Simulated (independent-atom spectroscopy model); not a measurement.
# X-ray reflectivity of Ir / InP

Calculated: specular X-ray reflectivity by Parratt recursion with Névot-Croce roughness and Henke factors; no beam divergence or background; θ is the grazing angle of incidence, not 2θ. Photon energy 8047.8 eV; layers from the top.

| layer | density (g/cm³) | thickness (nm) | roughness of its top (nm) |
| --- | --- | --- | --- |
| Ir | 22.25 | 5.85 | 0.59 |
| InP | 4.81 | substrate | 0.24 |

| θ (°) | log₁₀ R |
| --- | --- |
| 0.1 | -0.02 |
| 0.15 | -0.02 |
| 0.2 | -0.03 |
| 0.25 | -0.04 |
| 0.3 | -0.06 |
| 0.35 | -0.08 |
| 0.4 | -0.12 |
| 0.45 | -0.16 |
| 0.5 | -0.21 |
| 0.55 | -0.29 |
| 0.6 | -0.39 |
| 0.65 | -0.53 |
| 0.7 | -0.71 |
| 0.75 | -0.96 |
| 0.8 | -1.27 |
| 0.85 | -1.69 |
| 0.9 | -2.30 |
| 0.95 | -3.35 |
| 1 | -2.95 |
| 1.05 | -2.45 |
| 1.1 | -2.24 |
| 1.15 | -2.16 |
| 1.2 | -2.15 |
| 1.25 | -2.20 |
| 1.3 | -2.30 |
| 1.35 | -2.44 |
| 1.4 | -2.62 |
| 1.45 | -2.87 |
| 1.5 | -3.20 |
| 1.55 | -3.66 |
| 1.6 | -4.25 |
| 1.65 | -4.19 |
| 1.7 | -3.79 |
| 1.75 | -3.54 |
| 1.8 | -3.41 |
| 1.85 | -3.35 |
| 1.9 | -3.34 |
| 1.95 | -3.37 |
| 2 | -3.44 |
| 2.05 | -3.54 |
| 2.1 | -3.68 |
| 2.15 | -3.84 |
| 2.2 | -4.03 |
| 2.25 | -4.22 |
| 2.3 | -4.37 |
| 2.35 | -4.42 |
| 2.4 | -4.40 |
| 2.45 | -4.34 |
| 2.5 | -4.29 |
| 2.55 | -4.26 |

The reflectivity stays below one half from 0.6° on. Away from its ends the grid shows 3 minima deeper than 0.02 in log₁₀ R, and log₁₀ R is -4.3 at 2.55°.
